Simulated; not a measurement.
```cif
data_Cu8
_chemical_formula_sum 'Cu8'
_space_group_name_H-M_alt 'Fd-3m :1'
_space_group_IT_number 227
_space_group_name_Hall 'F 4d 2 3 -1d'
_cell_length_a 5.23158
_cell_length_b 5.23158
_cell_length_c 5.23158
_cell_angle_alpha 90.000
_cell_angle_beta 90.000
_cell_angle_gamma 90.000
loop_
_atom_site_label
_atom_site_type_symbol
_atom_site_symmetry_multiplicity
_atom_site_Wyckoff_symbol
_atom_site_fract_x
_atom_site_fract_y
_atom_site_fract_z
_atom_site_occupancy
Cu1 Cu 8 a 0.00000 0.00000 0.00000 1
```

Problem. List the strongest reflections for Co Kα radiation (λ = 1.79026 Å).

Solution. Simulated powder pattern, Co Kα, λ = 1.79026 Å (kinematic, ideal powder, no thermal factors, no anomalous dispersion; the 30 strongest lines at most, above 1 %, up to 2θ = 90°):

```tsv
2θ (°)	d (Å)	I/Imax (%)	hkl
34.48	3.020	100	(111)
57.89	1.850	67	(220)
69.15	1.577	38	(311)
86.38	1.308	10	(400)
```

The structure was relaxed: PBEsol, not spin-polarised, no dispersion term. The cell is a decorated prototype, which may or may not be a known phase. By spglib and pymatgen, symprec 0.01 Å.
